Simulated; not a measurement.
TbSb:
```
CELL_PARAMETERS angstrom
      0.00000     3.11945     3.11945
      3.11945     0.00000     3.11945
      3.11945     3.11945     0.00000
ATOMIC_POSITIONS crystal
  Tb 0.50000 0.50000 0.50000
  Sb 0.00000 0.00000 0.00000
```
Starting moments (μB, in the order of the atoms Tb Sb): 6.0 -0.1.

Relaxed with r²SCAN. Special points in fractions of this cell's reciprocal vectors: Γ (0.000, 0.000, 0.000); X (0.500, 0.000, 0.500); U (0.625, 0.250, 0.625); K (0.375, 0.375, 0.750); L (0.500, 0.500, 0.500); W (0.500, 0.250, 0.750).

**Question.** List the band energies nearest the Fermi level at these points for DFT-r²SCAN with PAW potentials.

**Answer.** In eV from the Fermi level; about four levels below and three above (degenerate sets whole), none deeper than 8.9 eV; points with the same levels are listed once.

```csv
k,below,above
Γ ↑,-5.71 -5.71 -5.71 -4.49,0.66 0.66 0.66
X ↑,-3.03 -0.83 -0.83 -0.45,2.37 2.90 3.85 3.85
U ↑,-4.46 -2.87 -2.81 -1.59,1.10 3.37 3.52
L ↑,-4.49 -4.47 -2.14 -2.14,3.07 3.07 3.36
W ↑,-4.46 -2.54 -2.54 -2.53,2.48 2.48 2.69
Γ ↓,-1.06 -0.47 -0.47 -0.47,1.40 1.40 1.40
X ↓,-1.03 -1.03 -0.99 -0.07,0.30 0.49 0.49
U ↓,-2.71 -2.61 -1.49 -1.00,0.28 0.29 0.36
L ↓,-4.29 -1.90 -1.90 -1.01,0.29 0.31 0.31
W ↓,-2.39 -2.36 -2.36 -0.99,0.28 0.28 0.33
```

Space group Fm-3m (rock salt). The workflow started from an entry of the Crystallography Open Database (COD). Its standing as an ambient phase is unchecked. The cell was relaxed with r²SCAN under the symmetry of its start; whether a distortion lowers the energy is not shown. Magnetic state: ferromagnetic, the only order run, not a proven ground state. The cell computed holds one magnetic atom, so no antiferromagnetic order was within reach. Caveat: open 4f shells can settle in a state that is not the lowest. Other orbital occupations within this spin state were not tried. No Hubbard U is applied. Spin–orbit coupling is left out wherever it is not named.

Potentials: the later of the program's two PAW sets.
